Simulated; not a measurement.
Input for the program (plane-wave DFT, PAW):

```yaml
crystal:
  lattice:
    - [-2.02337781, 2.02337781, 3.59220265]
    - [2.02337781, -2.02337781, 3.59220265]
    - [2.02337781, 2.02337781, -3.59220265]
  atoms:
    - { symbol: Li, position: [0.75, 0.25, 0.5] }
    - { symbol: Li, position: [0.25, 0.75, 0.5] }
    - { symbol: Li, position: [0.5521963871, 0.5521963871, 0.0] }
    - { symbol: Cu, position: [0.0, 0.0, 0.0] }
basis:
  ecutwfc: 420
kpoints:
  mp_grid: { grid: [12, 12, 12] }
hamiltonian:
  xc: pbesol
scf:
  occupations: { method: gaussian, width: 0.1 }
output:
  forces: true
  stress: true
  eigenvalues: true
```

It can be run as
```bash
dft run input.yaml --threads 1 --pin off --backend cpu --events-out ev --progress --plain --runs-dir out  # memory cap (--max-ram) not shown
```

All numbers below come from DFT PBEsol, scalar-relativistic, plane waves, PAW.

Abridged output:

```
Pseudopotentials: kind: paw
Pseudopotential: Li, paw, valence charge 3, recommended cutoff 420 eV (normal)
Pseudopotential: Cu, paw, valence charge 19, recommended cutoff 420 eV (normal)
Functional definition: PBEsol
Crystal: 4 atoms, lattice volume = 58.827 Å³
Basis set: ecut = 420 eV, 1177 PW (Γ), exchange–correlation on 64×64×64 points (8 copies of the dense FFT grid, shifted against one another)
Bands: 18, of which v1, the nominal top of the filled ones, is band 14 counted from 1 (13 counted from 0)
Symmetry: 8 space group operations
Space group: I4mm (ITA 107), of the structure as read, at distance tolerance 3.9e-5 Å
k-points: 163 of 1728 (time reversal used)
Initial density: superposition of atomic densities (neutral atoms: chi_scale 0, normalization atom), corrected by the library's trained network
Initial wavefunctions: pseudopotential atomic-orbital guess
Functional: x = pbesol(κ = 0.804, μ = 0.12345679), c = pbesol(β = 0.046)
SCF iter   1: F=—  HF=-7197.377538 eV  |F-HF|=—  |Δ(HF+E_count)|=         —  Δρ=9.71e-3  dr2=3.10e-2  ethr=1.77e-3  ⟨swp⟩=3.4  Hψ=11807  notcnv=0
SCF iter   2: F=—  HF=-7197.370743 eV  |F-HF|=—  |Δ(HF+E_count)|=   6.80e-3  Δρ=1.07e-3  dr2=7.62e-4  ethr=1.11e-4  ⟨swp⟩=2.0  Hψ=5670  notcnv=0  defer=20
SCF iter   3: F=—  HF=-7197.370119 eV  |F-HF|=—  |Δ(HF+E_count)|=   6.24e-4  Δρ=1.12e-3  dr2=5.99e-4  ethr=2.72e-6  ⟨swp⟩=2.1  Hψ=4463  notcnv=0  defer=20
SCF iter   4: F=—  HF=-7197.369909 eV  |F-HF|=—  |Δ(HF+E_count)|=   2.09e-4  Δρ=2.09e-4  dr2=5.84e-5  ethr=2.14e-6  ⟨swp⟩=2.2  Hψ=4566  notcnv=0  defer=20
SCF iter   5: F=—  HF=-7197.369885 eV  |F-HF|=—  |Δ(HF+E_count)|=   2.44e-5  Δρ=1.27e-4  dr2=1.36e-5  ethr=2.09e-7  ⟨swp⟩=2.2  Hψ=3983  notcnv=0  defer=20
SCF iter   6: F=—  HF=-7197.369881 eV  |F-HF|=—  |Δ(HF+E_count)|=   3.42e-6  Δρ=1.94e-5  dr2=3.26e-7  ethr=4.85e-8  ⟨swp⟩=2.1  Hψ=3694  notcnv=0  defer=20
SCF iter   7: F=-7197.369881 eV  HF=-7197.369881 eV  |F-HF|=2.70e-8  |Δ(HF+E_count)|=   5.92e-9  Δρ=7.37e-6  dr2=5.13e-8  ethr=3.57e-10  ⟨swp⟩=5.1  Hψ=11244  notcnv=0
SCF 1 converged in 7 iterations: F = -7197.369881 eV  dr2 = 5.13e-8
SCF converged after 7 iterations
Free energy (F): -7197.369881 eV
Harris-Foulkes:  -7197.369881 eV  (|F-HF|=2.70e-8)
Internal energy: -7197.361841 eV  (E = F + TS)
E sigma→0 (E₀):  -7197.365861 eV
Entropy (-TS):   -0.008040 eV (-2.010 meV/atom)
Fermi energy:    4.669554 eV
--- Per-component energies (eV) ---
  E_band       = -816.024951
  E_kinetic    = 366.533361
  E_local      = -6300.892758  (includes V_loc(G=0)·N_el)
  E_nonlocal   = 294.507626
  E_hartree    = 2733.614882
  E_xc         = -118.780884
  E_vxc        = -153.913474  (∫ρ·V_xc dr)
  E_paw        = -1687.912295  (= ΣΔE_a)
  E_vpaw       = -489.492882  (= ΣTr[D̂ρ^β])
  E_aug_tail   = 0.000268  (compensation charges beyond the density's cutoff)
  E_ewald      = -2484.638243
  E_core_change = 0.206202  (= ΣΔE_core)
  E_smearing   = -0.008040  (= −TS)
--- Forces (eV/Å), atoms counted from 1 ---
  atom   1  Li     0.00000000     0.00000000     0.51886534
  atom   2  Li     0.00000000     0.00000000     0.51886534
  atom   3  Li     0.00000000     0.00000000    -0.98019006
  atom   4  Cu     0.00000000     0.00000000    -0.05769289
--- Stress (GPa, compression-positive) ---
        0.896650       0.000000       0.000000
        0.000000       0.896650       0.000000
        0.000000       0.000000      -0.488389
  P = ⅓ Tr σ = 0.4350 GPa (4.350 kbar)
--- Band table (eV; the first three rows and the last of 163) ---
  k-point 0: bands = ["-107.2979", "-64.8370", "-64.8210", "-64.8210", "-40.9118", "-40.5609", "-40.5381", "-0.4865", "2.0249", "2.0875", "2.0875", "2.1606", "2.2936", "8.1230", "8.5805", "8.5805", "9.3914", "9.5724"]
  k-point 1: bands = ["-107.2979", "-64.8370", "-64.8210", "-64.8210", "-40.9113", "-40.5604", "-40.5390", "-0.3918", "2.0364", "2.0862", "2.0863", "2.1662", "2.2773", "7.7545", "7.9468", "8.4321", "8.6972", "9.3821"]
  k-point 2: bands = ["-107.2979", "-64.8370", "-64.8210", "-64.8210", "-40.9100", "-40.5590", "-40.5416", "-0.1092", "2.0637", "2.0892", "2.0915", "2.1732", "2.2427", "6.7396", "6.8941", "8.1066", "8.9053", "9.3823"]
  k-point 162: bands = ["-107.2979", "-64.8370", "-64.8210", "-64.8210", "-40.9087", "-40.5628", "-40.5391", "0.9009", "2.0604", "2.2719", "2.2719", "2.3171", "2.3624", "2.7829", "5.7966", "5.7966", "9.4951", "11.1439"]
```

The run converged.

Run time: the PBEsol single point behind this (4 atoms in its input) needed 26 s on one thread (processor not recorded). The program was a development build.
